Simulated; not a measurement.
AcSe2 (fluorite structure)

Level of theory: DFT, PBE, scalar-relativistic, no spin polarisation; plane waves to 600 eV with PAW datasets, 8×8×8 k-mesh, Gaussian smearing of 0.05 eV; PAW files: the program's generated set soft_2.

Space group Fm-3m (No. 225). a = 7.360 Å, b = 7.360 Å, c = 7.360 Å, α = 90.00°, β = 90.00°, γ = 90.00°
```csv
atom,site,symmetry,x,y,z
Ac,4a,m-3m,0.0000,0.0000,0.0000
Se,8c,-43m,0.2500,0.7500,0.7500
```

The structure was built from a prototype; whether the compound forms in it isn't claimed.

The cell above was scaled in volume, its shape and atoms being fixed by the lattice's symmetry. Energies are counted from the cell above.

The cell is relaxed to zero pressure at this level.

| V (Å³/atom) | ΔE (meV/atom) | P from the stress (GPa) |
| --- | --- | --- |
| 31.393 | 16.32 | 2.99 |
| 31.891 | 8.41 | 2.09 |
| 32.555 | 2.03 | 0.99 |
| 33.220 | 0.00 | 0.00 |
| 33.884 | 1.89 | -0.90 |
| 34.548 | 7.32 | -1.71 |
| 35.545 | 21.37 | -2.78 |
| 36.542 | 41.61 | -3.70 |

Problem. Do the energies and the pressures agree? Compare −ΔE/ΔV between neighbouring points (1 meV/Å³ = 0.1602 GPa) with the mean of their pressures.

Solution. 
```json
{"interval (Å³/atom)": "31.39 to 31.89", "−ΔE/ΔV (GPa)": "2.5", "mean P (GPa)": "2.5"}
{"interval (Å³/atom)": "31.89 to 32.56", "−ΔE/ΔV (GPa)": "1.5", "mean P (GPa)": "1.5"}
{"interval (Å³/atom)": "32.56 to 33.22", "−ΔE/ΔV (GPa)": "0.5", "mean P (GPa)": "0.5"}
{"interval (Å³/atom)": "33.22 to 33.88", "−ΔE/ΔV (GPa)": "-0.5", "mean P (GPa)": "-0.4"}
{"interval (Å³/atom)": "33.88 to 34.55", "−ΔE/ΔV (GPa)": "-1.3", "mean P (GPa)": "-1.3"}
{"interval (Å³/atom)": "34.55 to 35.55", "−ΔE/ΔV (GPa)": "-2.3", "mean P (GPa)": "-2.2"}
{"interval (Å³/atom)": "35.55 to 36.54", "−ΔE/ΔV (GPa)": "-3.3", "mean P (GPa)": "-3.2"}
```
They differ by 0.02 GPa at most.

Problem. What do the two routes give for V0, B0 and B0′?

Solution. A third-order Birch–Murnaghan fit of the energies: V0 = 33.22 Å³/atom, B0 = 47 GPa, B0′ = 4.1. A polynomial of P in ln V, with B = −dP/d ln V at P = 0: V0 = 33.22 Å³/atom, B0 = 47 GPa, B0′ = 4.0.

B0·V0 = 47.2 GPa × 33.22 Å³ = 9.79 eV/atom sets the scale: near the minimum ΔE ≈ ½ B0 V0 x², with x = V/V0 − 1, and a pressure of 0.5 GPa squeezes the volume by about 1 %. At the ends of the curve: x = −5.5 % predicts 14.8 meV/atom and the run gives 16.3; x = +10.0 % predicts 48.9 meV/atom and the run gives 41.6. The curve is steeper than the parabola on the compressed side and flatter on the expanded side: the bulk modulus rises with pressure.

Scalar-relativistic only: spin–orbit splittings of the heavy atoms' levels are missing. The cell is a metal with an odd number of electrons, and spin polarisation wasn't tried.

Time and hardware: 8 of the runs behind this (PBE single point; inputs of 3 atoms) took 5.3 to 27 s of wall time each (median 7.1 s), on 2 threads of Intel Xeon Platinum 8375C (Ice Lake). Launch command: `dft run input.yaml --threads 2 --pin off --max-ram 3072MiB --backend cpu --events-out ev --progress --plain --runs-dir out`. The hosts were shared, so the times are rough. The program was a development build.
